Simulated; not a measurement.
Here is the system:

Ta2O5:
```cif
data_O10Ta4
_chemical_formula_sum 'Ta4 O10'
_space_group_name_H-M_alt 'Pbam'
_space_group_IT_number 55
_space_group_name_Hall '-P 2 2ab'
_cell_length_a 6.20972
_cell_length_b 7.32521
_cell_length_c 3.78839
_cell_angle_alpha 90.000
_cell_angle_beta 90.000
_cell_angle_gamma 90.000
loop_
_atom_site_label
_atom_site_type_symbol
_atom_site_symmetry_multiplicity
_atom_site_Wyckoff_symbol
_atom_site_fract_x
_atom_site_fract_y
_atom_site_fract_z
_atom_site_occupancy
Ta1 Ta 4 g 0.27554 0.11908 0.00000 1
O1 O 4 h 0.30142 0.15640 0.50000 1
O2 O 2 a 0.00000 0.00000 0.00000 1
O3 O 4 g 0.11040 0.35983 0.00000 1
```

This is the r²SCAN-relaxed structure.

All from plane-wave PAW r²SCAN, unless another level is named. Predict the Bader charges.

Ta +3.09, O -1.28 to -1.19 e.

The start of the workflow was typed in or built on a structure type; the Crystallography Open Database copy checked does not list it. COD files the formula under space group No. 49, so this cell is another polymorph or a model. Its standing as an ambient phase is unchecked. Symmetry was held in the r²SCAN relaxation; its stability against distortions is not shown here. The run is not spin-polarised. Scalar-relativistic: spin–orbit coupling is off unless named, which matters more the heavier the elements.

Potentials: the earlier of the program's two PAW sets. The files were generated under PBE; for other functionals the program regenerates the frozen cores, and for LDA and PBEsol the local potential too.
